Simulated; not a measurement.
CdSe, in the lowest of the structures calculated here: F-43m (No. 216), cF8, zinc blende type; a = b = c = 6.0816 Å, α = β = γ = 90.00°; Se 4d (0.750, 0.750, 0.750); Cd 4b (0.500, 0.500, 0.500). The numbers are results of PBEsol (plane waves to 420 eV, PAW, scalar-relativistic), not measurements. Element references, the lowest calculated here: Cd (P6₃/mmc), Se (P3₁21).

Problem. Give the formation energy of this F-43m form of CdSe from the elements at the level PBEsol.

Solution. -0.57 eV/atom.

Static energies, no anion corrections, no zero-point energy. Values are rounded to 0.01 eV/atom. The compounds carry no spin polarisation.
